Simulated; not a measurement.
YP (rock salt, space group No. 225) at seven volumes, the unnamed program at the PBE level (PAW), scaled uniformly. One row is withheld.

```json
[
 {"V (Å³/atom)": "20.736", "P (GPa)": "9.67"},
 {"V (Å³/atom)": "21.420", "P (GPa)": "5.97"},
 {"V (Å³/atom)": "22.103", "P (GPa)": "2.77"},
 {"V (Å³/atom)": "22.787", "P (GPa)": "0.01"},
 {"V (Å³/atom)": "23.470", "P (GPa)": "-2.38"},
 {"V (Å³/atom)": "24.154", "P (GPa)": "?"},
 {"V (Å³/atom)": "24.838", "P (GPa)": "-6.22"}
]
```

Fit the shown pressures and predict the withheld one.

P = (3/2)B₀(x^(7/2) − x^(5/2))[1 + (3/4)(B′ − 4)(x − 1)] with x = (V₀/V)^(2/3). Least squares on the six rows gives V₀ = 22.789 Å³/atom, B₀ = 85.4 GPa, B′ = 3.86. At V = 24.154, x = 0.9620 and P = -4.44 GPa. The run itself gave -4.43 GPa.

Space group Fm-3m (rock salt). The workflow started from an entry of the Crystallography Open Database (COD). Whether it is the stable phase at ambient conditions was not checked. The PBE relaxation kept the symmetry of its start; whether a distortion lowers the energy is not shown. The run is not spin-polarised.

Potentials: the later of the program's two PAW sets.
